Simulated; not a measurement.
CoPdO2 in space group R-3m (No. 166; Co on 3b, Pd on 3a, O on 6c) at seven volumes, PBEsol in a plane-wave PAW code, shape and atoms relaxed at each. One row is withheld.

```tsv
V (Å³/atom)	P (GPa)
9.174	?
9.477	16.00
9.779	7.32
10.082	0.00
10.384	-6.19
10.687	-11.41
10.989	-15.77
```

Q: Fit the shown pressures and predict the withheld one.

A: P = (3/2)B₀(x^(7/2) − x^(5/2))[1 + (3/4)(B′ − 4)(x − 1)] with x = (V₀/V)^(2/3). Least squares on the six rows gives V₀ = 10.081 Å³/atom, B₀ = 224 GPa, B′ = 4.69. At V = 9.174, x = 1.0649 and P = 26.36 GPa. The run itself gave 26.26 GPa.

Symmetry was held in the PBEsol relaxation; of distortions, only those at the zone centre were tested. The workflow began spin-polarised and lost its moments. No Hubbard U is applied.

Potentials: the earlier of the program's two PAW sets. The files were generated under PBE; for other functionals the program regenerates the frozen cores, and for LDA and PBEsol the local potential too.
